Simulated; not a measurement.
Calculated with an electronic-structure code: K₂GaAs₂, settings compared

The command:

```bash
dft run input.yaml --threads 1 --pin off --max-ram 2560MiB --backend cpu --events-out ev --progress --plain --runs-dir out
```

Input:

```yaml
crystal:
  lattice:
    - [0.0, 0.0, 6.632479]
    - [6.731743, -3.559336, 3.31624]
    - [6.731743, 3.559336, -3.31624]
  atoms:
    - { symbol: K, position: [0.337, 0.0186, 0.6926] }
    - { symbol: K, position: [0.663, 0.9814, 0.3074] }
    - { symbol: K, position: [0.163, 0.6926, 0.0186] }
    - { symbol: K, position: [0.837, 0.3074, 0.9814] }
    - { symbol: Ga, position: [0.25, 0.5, 0.5] }
    - { symbol: Ga, position: [0.75, 0.5, 0.5] }
    - { symbol: As, position: [0.3269, 0.7761, 0.4299] }
    - { symbol: As, position: [0.6731, 0.2239, 0.5701] }
    - { symbol: As, position: [0.1731, 0.4299, 0.7761] }
    - { symbol: As, position: [0.8269, 0.5701, 0.2239] }
  symmetry: { tolerance: 0.0003 }
kpoints:
  mp_grid: { grid: [4, 4, 4], shift: [0, 0, 0] }
magnetization:
  spin_polarized: false
scf:
  occupations: { method: fermi_dirac }
hamiltonian:
  pseudopotentials: { kind: paw }
  xc: pbe
basis:
  ecutwfc: 420
output:
  forces: true
  stress: true
  eigenvalues: true
```

Origin of the cell: a known structure type with other elements, at an estimated volume, so it need not be a known compound.

The smearing width isn't typed, so it takes its default of 0.1 eV.

Output of this run (shortened):

```
SCF iter   1: F=—  HF=-33145.645159 eV  Δρ=1.31e-3  dr2=1.08e-2  defer=54
SCF iter   2: F=—  HF=-33145.639742 eV  Δρ=7.75e-4  dr2=1.88e-3  defer=64
SCF iter   3: F=—  HF=-33145.639632 eV  Δρ=3.76e-4  dr2=4.56e-4  defer=64
SCF iter   4: F=—  HF=-33145.639417 eV  Δρ=1.35e-4  dr2=1.36e-4  defer=64
SCF iter   5: F=—  HF=-33145.639391 eV  Δρ=4.77e-5  dr2=1.27e-5  defer=64
SCF iter   6: F=—  HF=-33145.639310 eV  Δρ=1.57e-5  dr2=1.02e-6  defer=64
SCF iter   7: F=-33145.639310 eV  HF=-33145.639310 eV  Δρ=4.66e-6  dr2=9.57e-8
SCF 1 converged in 7 iterations: F = -33145.639310 eV  dr2 = 9.57e-8
SCF converged after 7 iterations
Free energy (F): -33145.639310 eV
Harris-Foulkes:  -33145.639310 eV  (|F-HF|=4.83e-9)
Internal energy: -33145.348203 eV  (E = F + TS)
E sigma→0 (E₀):  -33145.493757 eV
Entropy (-TS):   -0.291108 eV (-29.111 meV/atom)
Fermi energy:    4.875669 eV
--- Per-component energies (eV) ---
  E_band       = -1758.647455
  E_kinetic    = 1659.377596
  E_local      = -17502.666257  (includes V_loc(G=0)·N_el)
  E_nonlocal   = -1783.069972
  E_hartree    = 8483.791195
  E_xc         = -994.712316
  E_vxc        = -1091.084823  (∫ρ·V_xc dr)
  E_paw        = -14445.060461  (= ΣΔE_a)
  E_vpaw       = -8.805732  (= ΣTr[D̂ρ^β])
  E_aug_tail   = -0.000219  (compensation charges beyond the density's cutoff)
  E_ewald      = -8563.007768
  E_smearing   = -0.291108  (= −TS)
  Σ components = -33145.639310   (vs F -33145.639310, Δ=0.00e0)
--- Forces (eV/Å), atoms counted from 1 ---
  atom   1  K      0.023365    -0.055809     0.000000
  atom   2  K     -0.023365     0.055809    -0.000000
  atom   3  K      0.023365     0.055809    -0.000000
[… 2 lines left out …]
  atom   6  Ga    -0.000000     0.000000     0.000000
  atom   7  As     0.172348    -0.294341     0.000000
  atom   8  As    -0.172348     0.294341    -0.000000
  atom   9  As     0.172348     0.294341    -0.000000
  atom  10  As    -0.172348    -0.294341     0.000000
  max |Σ_I F_I| component: 1.11e-16 eV/Å
--- Stress (GPa, compression-positive) ---
        0.700803      -0.000000      -0.000000
       -0.000000       0.522388      -0.000000
       -0.000000      -0.000000       0.411482
  P = ⅓ Tr σ = 0.5449 GPa (5.449 kbar)
```

The same input was run again with these changes:

1. `scf.n_extra_bands` default → 8; `crystal.symmetry` { tolerance: 0.0003 } → { detect: false }
2. `scf.convergence.dr2_threshold` default → 0.0001
3. `kpoints.mp_grid.shift` [0, 0, 0] → [0.5, 0.5, 0.5]; `scf.occupations.method` fermi_dirac → methfessel_paxton; `scf.occupations.width` default → 0.01
4. `scf.occupations.method` fermi_dirac → methfessel_paxton; `scf.occupations.width` default → 0.1; `scf.convergence.dr2_threshold` default → 0.0001; `basis.ecutwfc` 420 → "40.4 Ry"

```csv
run,end,SCF iterations,P (GPa),max force component (eV/Å),moment (μB),ΔE(σ→0) (meV/atom)
base,converged,7,0.54,0.294,–,0
1,converged,8,0.54,0.294,–,0.00
2,converged,6,0.54,0.294,–,0.00
3,converged,10,0.50,0.313,–,3.84
4,converged,5,0.49,0.278,–,2.90
```

Energies are compared only where functional, datasets, charge and starting cell are the same.

Caveats of the base run: the k mesh is coarse if the cell is a metal.

Run 2: the SCF threshold is loose for forces.
Run 3: the k mesh keeps only part of the crystal's symmetry.
Run 4: the SCF threshold is loose for forces; the printed levels are not confirmed.

Time of the base run: 15 s on 1 thread of Intel(R) Xeon(R) 6975P-C (Granite Rapids), on a shared host, peak memory 0.88 GiB, from the program's own first density.
